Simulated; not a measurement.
# Ge$_{2}$Mo: relaxation

Input:

```yaml
crystal:
  lattice:
    - [0.0, 3.30217086, 0.0]
    - [3.30217086, 0.0, 0.0]
    - [1.65108493, 1.65108493, -4.05599419]
  atoms:
    - { symbol: Mo, position: [0.0, 0.0, 0.0] }
    - { symbol: Ge, position: [0.333, 0.333, 0.334] }
    - { symbol: Ge, position: [0.667, 0.667, 0.666] }
  symmetry: { tolerance: 0.0003 }
kpoints:
  mp_grid: { grid: [8, 8, 8], shift: [0, 0, 0] }
magnetization:
  spin_polarized: false
scf:
  occupations: { method: methfessel_paxton, width: 0.0177 }
  lower_state_search: "off"
hamiltonian:
  pseudopotentials: { kind: paw }
  xc: r2scan
basis:
  ecutwfc: 500
  fft_grid_basis: typed
relax:
  max_steps: 60
  cell: { p_target: 0.0 }
output:
  forces: true
  stress: true
  eigenvalues: true
  bader: true
  populations: true
  elf: true
  write_potential: true
  volumetric_format: npy
  dos:
    e_range: [-12, 8]
    de: 0.05
    projected: { site_lists: { Ge: [Ge], Mo: [Mo] } }
checkpoint:
  read: saved_state
```

Launch command:

```bash
dft run input.yaml --threads 2 --pin off --max-ram 3584MiB --backend cpu --events-out ev --progress --plain --runs-dir out
```

Origin of the cell: a known structure type with other elements, at an estimated volume, so it need not be a known compound.

The saved state is a converged single point of the same cell.

Steps («new basis» is an SCF on plane waves selected anew at the same cell):

```tsv
step	ΔF (meV/atom)	max force component (eV/Å)	P (GPa)	volume (Å³)	SCF iterations	step was
1	0.0	0.796	3.11	44.23	5	accepted
2	-12.4	0.189	-1.05	45.46	7	accepted
3	-14.0	0.011	0.09	45.10	6	accepted
4	-14.1	0.001	-0.02	45.12	5	accepted
5	-14.2	0.001	-0.01	45.12	6	new basis
```

The starting structure.

Space group I4/mmm (No. 139); the run's cell has a = 3.302 Å, b = 3.302 Å, c = 4.680 Å, α = 69.34°, β = 69.34°, γ = 90.00°. Shortest distances: Ge–Ge 2.70 Å, Ge–Mo 2.70 Å, Mo–Mo 3.30 Å.

After:

Space group I4/mmm (No. 139); the run's cell has a = 3.319 Å, b = 3.319 Å, c = 4.720 Å, α = 69.41°, β = 69.41°, γ = 90.00°. Shortest distances: Ge–Ge 2.65 Å, Ge–Mo 2.69 Å, Mo–Mo 3.32 Å.

```
CELL_PARAMETERS angstrom
0.00000 3.31940 0.00000
3.31940 0.00000 0.00000
1.65970 1.65970 -4.09503
ATOMIC_POSITIONS crystal
Mo 0.00000 0.00000 0.00000
Ge 0.33835 0.33835 0.32330
Ge 0.66165 0.66165 0.67670
```

```
Free energy lowered by                                                                 : 14.2 meV/atom
Volume change                                                                          : 2.02 %
Final pressure                                                                         : -0.01 GPa
Relaxation steps listed                                                                : 5
Formation energy (elements under the same functional, gases as molecules, uncorrected) : -0.099 eV/atom
Gap on the mesh                                                                        : none (metal)
```

Caveats: no moments, though an odd count or open d shells may carry them; the relaxation held the start's symmetry, so the end may be a saddle point.

The run took 37 s on 2 threads of Arm Neoverse V1, with other jobs on the host, peak memory 0.49 GiB, from a saved density.
